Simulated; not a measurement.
Si:
```xyz
4
Lattice="5.4386 0.0000 0.0000 0.0000 5.4386 0.0000 0.0000 0.0000 26.0000" Properties=species:S:1:pos:R:3 pbc="T T F"
Si     4.3289     2.7193    13.0000
Si     1.1097     2.7193    13.0000
Si     2.7193     4.3289    13.0000
Si     2.7193     1.1097    13.0000
```
Free-standing layer in the xy plane with vacuum along z and no interaction between images.

Relaxed with PBE. Special points in fractions of this cell's reciprocal vectors: M (0.500, 0.500, 0.000); Γ (0.000, 0.000, 0.000); X (0.000, 0.500, 0.000).

Problem. List the band energies nearest the Fermi level at these points for the unnamed program at the PBE level (PAW).

Solution. In eV from the Fermi level; about four levels below and three above (degenerate sets whole), none deeper than 8.9 eV; points with the same levels are listed once.

| k | below | above |
|---|---|---|
| M | -1.93 -1.93 -1.46 -0.89 -0.89 | 1.03 1.77 3.12 |
| Γ | -6.24 -6.24 -5.09 -2.91 -1.70 | 0.85 1.43 1.43 |
| X | -2.87 -2.43 -2.34 -1.00 | 1.34 1.41 1.89 |

Space group P4/mmm. The layer was typed in or built on a layer type; whether it exists free-standing was not checked. It is flat by the symmetry kept. The PBE relaxation kept the symmetry of its start; its stability against distortions is not shown here.

Potentials: the later of the program's two PAW sets.
